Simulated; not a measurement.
In PBE (plane waves, PAW), CaSi$_{2}$ in the trigonal phase (R-3m; Ca on 3a, Si on 6c) relaxes to a = 3.843 Å, c = 15.847 Å. Against the elements it lies at -0.38 eV/atom, with no fitted shifts.

Electronic character: metallic (no gap).

An equation-of-state fit gives a bulk modulus of 617 kbar. The relaxed-ion elastic constants in GPa are C11 = 130, C12 = 36.6, C13 = 23.7, C14 = 4.7, C33 = 128, C44 = 42.8. The elastic constants imply a Debye temperature near 515 K. The highest mode at Γ lies at 411 cm⁻¹. Bader charges are Ca +1.30, Si -0.65 e.

The first step of the workflow began from a Materials Project structure, measured or hypothetical; the Crystallography Open Database copy checked does not list it. COD files the formula under space group No. 164, so this cell is another polymorph or a model. Whether it is the stable phase at ambient conditions was not checked. Symmetry was held in the PBE relaxation; of distortions, only those at the zone centre were tested. As this level gives no gap, shear constants depend on the k-mesh and smearing (Fermi–Dirac, 0.1 eV here). As this level gives no gap, phonon frequencies hold no LO–TO term and depend on the k-mesh and smearing (Fermi–Dirac, 0.1 eV here). The references are the lowest solids computed at this level, not always the standard phases.

Potentials: the later of the program's two PAW sets.
